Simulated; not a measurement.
# Turning moments in Fe

The cell (6 atoms) is Fe as a test cell of our own (not relaxed).

```
CELL_PARAMETERS angstrom
2.86027 0.00000 0.00000
0.00000 2.86027 0.00000
0.00000 0.00000 8.58080
ATOMIC_POSITIONS crystal
Fe 0.00000 0.00000 0.00000
Fe 0.50000 0.50000 0.16667
Fe 0.00000 0.00000 0.33333
Fe 0.50000 0.50000 0.50000
Fe 0.00000 0.00000 0.66667
Fe 0.50000 0.50000 0.83333
```

Atoms are numbered from 1 in the order listed.

Computed with DFT, PBE, norm-conserving potentials, plane waves, scalar-relativistic.

```yaml
plane_wave_cutoff: 1225 eV
k_point_mesh: 4×4×2 (Γ-centred)
occupations: Gaussian smearing, 0.1 eV
```

Site vectors of these older runs were integrated over wider regions than atomic spheres, and need not add up to the total.

The mesh is coarse, so energy differences (and at times their sign) aren't converged.

Spins are non-collinear; moments are vectors (x, y, z) in μB. Without spin–orbit coupling a common rotation of all moments costs nothing, so only their relative directions matter.

Default search: extra SCF cycles where an unstable direction or a doubtful shell filling shows. With a search on, the program may also reshape the start on open shells.

A converged state need not be the lowest one of the cell; “lowest” counts the 2 runs made.

| starting vectors | settings | outcome | final moments | F − F(lowest) (meV/atom) |
| --- | --- | --- | --- | --- |
| Fe1 (1.98, 1.25, -0.52), Fe2 (-0.62, -0.90, -2.14), Fe3 (-0.46, -1.88, 1.42), Fe4 (2.00, 1.02, 0.84), Fe5 (0.62, -1.47, 1.79), Fe6 (-1.23, 0.01, -2.06) | default search for lower states | converged in 88 iterations | Fe1 (1.30, -1.48, -0.71), Fe2 (1.31, -1.48, -0.71), Fe3 (1.31, -1.48, -0.71), Fe4 (1.31, -1.48, -0.71), Fe5 (1.31, -1.48, -0.71), Fe6 (1.31, -1.48, -0.71) μB (all parallel) | 0.0 |
| Fe1 (1.98, 1.25, -0.52), Fe2 (-0.62, -0.90, -2.14), Fe3 (-0.46, -1.88, 1.42), Fe4 (2.00, 1.02, 0.84), Fe5 (0.62, -1.47, 1.79), Fe6 (-1.23, 0.01, -2.06) | preconditioner LDOS, default search for lower states | converged in 39 iterations | Fe1 (1.31, -1.48, -0.69), Fe2 (1.31, -1.48, -0.69), Fe3 (1.31, -1.48, -0.69), Fe4 (1.31, -1.48, -0.69), Fe5 (1.31, -1.48, -0.69), Fe6 (1.31, -1.48, -0.69) μB (all parallel) | 0.0 |

All converged runs end at the same energy, within 0.2 meV/atom.

Of two timed runs behind this (PBE single point; inputs of 6 atoms), the shorter needed 4.1 min of wall time and the longer 8.1 min, on 4 threads (processor not recorded). The program was a development build.
